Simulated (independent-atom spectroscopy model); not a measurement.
**X-ray fluorescence of GdAlNi₄**

Material: GdAlNi₄, density 8.327 g/cm³ (from a DFT-relaxed cell). Calculated with the Sherman equation for a thick sample under monochromatic light: primary fluorescence only, ideal detector. Only a fixed set of main lines is modelled (Kα, Kβ; from Sc Lℓ, Lη, Lα, Lβ1-4,6,15, Lγ1-3; from Gd Mα and Mβ, which are rough), and Siegbahn partners within 80 eV are merged at their weighted mean. Lines under 1 keV or 0.3 % are left out.

Conditions: 40 keV photons, incidence 45°, take-off 45° from the surface.

```tsv
energy (keV)	assignment	relative intensity	depth (μm)
5.362	Gd Lℓ	0.48	4.0
6.054	Gd Lα1,2	15.7	5.4
6.687	Gd Lβ4	5.0	7.0
6.713	Gd Lβ1	13.8	7.1
6.832	Gd Lβ3	7.6	7.4
7.102	Gd Lβ2,15	4.0	8.1
7.472	Ni Kα1,2	100.0	4.8
7.790	Gd Lγ1	1.8	5.4
8.098	Gd Lγ2,3	2.0	4.6
8.265	Ni Kβ1,3	13.7	4.9
```

The depth is the 1/e sampling depth of each line in this geometry.

Task: How do the shares of the listed intensity compare with the atomic fractions?

Result: Ni: 69.3 % of the intensity, 66.7 % of the atoms; Gd: 30.7 % of the intensity, 16.7 % of the atoms. Excitation, fluorescence yield and absorption in the matrix differ from line to line. No peak is listed for Al (not excited, outside the range or under the cut).
